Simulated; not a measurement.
The cell whose phonons are given is a generated cell of Cu: the first start was made by placing the elements on the sites of a structure type, and the end was not matched to a known phase here, so it may be hypothetical. Known forms of Cu include space group No. 225.

Phonons of a relaxed structure of Cu by density-functional perturbation theory (low response-accuracy setting, no LO–TO term) at the zone centre. These are r2SCAN (plane waves to 500 eV, PAW, scalar-relativistic) values and carry that method's errors. Γ-centred k-mesh 16×16×6, Fermi–Dirac smearing 0.05 eV. The values are rounded to 5 cm⁻¹; in metals and narrow-gap cells they move by 10 % and more with mesh and smearing.

```
Cu
1.0
    2.52419     0.00000     0.00000
   -1.26209     2.18601     0.00000
    0.00000     0.00000     8.29360
Cu
4
Direct
  0.66667   0.33333   0.75000
  0.33333   0.66667   0.25000
  0.00000   0.00000   0.50000
  0.00000   0.00000   0.00000
```

Space group P6₃/mmc (No. 194), AFLOW prototype A_hP4_194_ac (A3', as in La).

```json
[
 {"q": "Γ", "wavenumbers (cm⁻¹; i marks imaginary)": "0 (×3), 80 (×2), 85 (×2), 110 (×2), 185, 190, 255"}
]
```

No instability shows at these points (nothing beyond 15i cm⁻¹, the threshold used here). Other wavevectors were not sampled, so this does not prove stability.

No spin polarisation in the result.
